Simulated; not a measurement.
# A decomposition energy, worked out: HfMgO

These are results of DFT PBE, scalar-relativistic, plane waves, PAW, not measurements. Settings: cutoff 420 eV, Γ-centred meshes spaced at most about 0.3 Å⁻¹, and about 0.25 Å⁻¹ or finer for metals (2π included), Gaussian smearing. No spin polarisation.

Energies over the elements count from the elements' standard structures at the same level (O₂ as a molecule), with no fitted energy shifts.

These are static total energies at zero pressure. Spin–orbit coupling, which can matter for Hf, is left out.

A trial structure of HfMgO (reached from: HoCoC type (P4/mmm); relaxed: space group P4/mmm (No. 123), a = 3.196 Å, c = 4.365 Å) has a formation energy of -1.323 eV/atom. At its composition the lowest mixture among the elements and 4 reference phases computed alike (others may be missing) consists of these:

```
      phase             source  ΔE_f (eV/atom)
 Hf (solid)            element          -0.001
MgO (Fm-3m)  Materials Project          -2.685
```

The lowest database cell of Hf (-0.001) lies slightly below the reference, hence the non-zero entry.

Problem. Write the balanced decomposition and find its energy per atom, per formula unit and per mole of formula units.

Solution. Balancing Hf, Mg and O gives HfMgO → Hf + MgO. The left side holds 3 atoms, and the products take 1/3 (Hf) and 2/3 (MgO) of them. The mixture therefore lies at 1/3 × (-0.001) + 2/3 × (-2.685) = -1.790 eV/atom. The reaction energy is -1.790 − (-1.323) = -0.467 eV/atom. Times 3 atoms that is -1.401 eV per HfMgO, and times 96.485 it is -135 kJ per mole of HfMgO. Decomposition is downhill, so the trial structure is unstable against this mixture.
